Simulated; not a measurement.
The relaxed structure here is a generated cell of GaN: the first start was made by a random draw of sites in a space group, and the end was not matched to a known phase here, so it may be hypothetical. Known forms of GaN include space group No. 186, 216.

The end point of a relaxation of GaN. All values below come from PBEsol (plane waves to 420 eV, PAW, scalar-relativistic).

```cif
data_Ga2N2
_chemical_formula_sum 'Ga2 N2'
_space_group_name_H-M_alt 'P 1'
_space_group_IT_number 1
_cell_length_a 3.01029
_cell_length_b 3.01029
_cell_length_c 5.26319
_cell_angle_alpha 90.000
_cell_angle_beta 90.000
_cell_angle_gamma 90.000
loop_
_space_group_symop_operation_xyz
  'x, y, z'
loop_
_atom_site_label
_atom_site_type_symbol
_atom_site_fract_x
_atom_site_fract_y
_atom_site_fract_z
_atom_site_occupancy
Ga1 Ga 0.50000 0.00000 0.00000 1
Ga2 Ga 0.00000 0.50000 0.50000 1
N1 N 0.50000 0.50000 0.75000 1
N2 N 0.50000 0.50000 0.25000 1
```

Q: Find the space group and the Wyckoff positions (tolerance 0.01 Å).

A: Space group P4₂/mmc (No. 131); a = b = 3.010 Å, c = 5.263 Å, α = β = γ = 90.00°

| atom | site | symmetry | x | y | z |
|---|---|---|---|---|---|
| Ga | 2d | mmm. | 0.5000 | 0.0000 | 0.0000 |
| N | 2f | -4m2 | 0.5000 | 0.5000 | 0.2500 |

Q: Give the shortest distances between elements (the closest pairs, up to four, under 3.6 Å).

A: Ga–N 2.00 Å; N–N 2.63 Å; Ga–Ga 3.01 Å.

Volume per atom: 11.92 Å³
Density: 5.83 g/cm³
Band gap: no gap (metallic)
Density of states at the Fermi level: about 0.31 states/eV/atom (0.05 eV Fermi–Dirac broadening, 15×15×9 k-mesh)

No spin polarisation in the result.

The run could not lose the symmetry of its start, so the end can be a saddle point.

All atoms sit on sites fixed by symmetry, so only the cell could relax.
